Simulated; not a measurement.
This is a known allotrope of Hf, reached from a generated start. Known forms of Hf include space group No. 194.

A relaxed structure of Hf. These are PBEsol (plane waves to 420 eV, PAW, scalar-relativistic) values and carry that method's errors.

```cif
data_Hf
_chemical_formula_sum 'Hf1'
_space_group_name_H-M_alt 'P 1'
_space_group_IT_number 1
_cell_length_a 3.02247
_cell_length_b 3.02247
_cell_length_c 3.02247
_cell_angle_alpha 109.471
_cell_angle_beta 109.471
_cell_angle_gamma 109.471
loop_
_space_group_symop_operation_xyz
  'x, y, z'
loop_
_atom_site_label
_atom_site_type_symbol
_atom_site_fract_x
_atom_site_fract_y
_atom_site_fract_z
_atom_site_occupancy
Hf1 Hf 0.00000 0.00000 0.00000 1
```

Problem. Determine the symmetry and give the standard cell with its independent sites.

Solution. Space group Im-3m (No. 229); a = 3.490 Å, b = 3.490 Å, c = 3.490 Å, α = 90.00°, β = 90.00°, γ = 90.00°

```csv
atom,site,symmetry,x,y,z
Hf,2a,m-3m,0.0000,0.0000,0.0000
```

This is the bcc (W type).

Problem. Give the shortest distances between elements (the closest pairs, up to four, under 3.6 Å).

Solution. Hf–Hf 3.02 Å.

```yaml
volume_per_atom: 21.26 Å³
band_gap: zero (metallic)
Density of states at the Fermi level: about 1.6 states/eV/atom (0.05 eV Fermi–Dirac broadening, 19×19×19 k-mesh)
```

No spin polarisation in the result.

The run could not lower the symmetry of its start; a shaken copy of this end point relaxes with PBEsol to P6₃/mmc (No. 194), 0.17 eV/atom lower.
